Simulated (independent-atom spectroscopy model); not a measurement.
Simulated: angle-resolved photoelectron peak ratio of a uniform film on a substrate, with effective attenuation lengths from TPP-2M inelastic mean free paths (nominal band gaps) corrected for elastic scattering by the single-scattering albedo, Dirac-Hartree-Slater cross sections, magic-angle geometry in the dipole approximation. Angles are from the surface normal. Film InP (4.3 g/cm³) on SiO₂ (2.2 g/cm³), photon energy 9251.7 eV, peaks In 2p3/2 (film) and Si 1s (substrate).

Attenuation lengths: 8.90 nm for the film peak in the film, 11.6 nm for the substrate peak in the film and 15.2 nm in the substrate.

**Question.** The model is R = R∞·[1 − exp(−d/(L_f cos θ))]/exp(−d/(L_s cos θ)), with L_f and L_s the lengths of the film and substrate peaks in the film, and R∞ = 2.853 the ratio of the two bulk signals. How thick is the film?

```
emission angle (°)  film/substrate ratio
                 0                  11.7
                10                  12.1
                20                  13.2
                30                  15.5
                40                  20.2
                45                  24.3
                50                  30.7
                55                  41.8
```

**Answer.** d = 18 nm. At normal emission 1 − exp(−d/L_f) = 0.868 and exp(−d/L_s) = 0.211, which gives R ≈ 11.7.
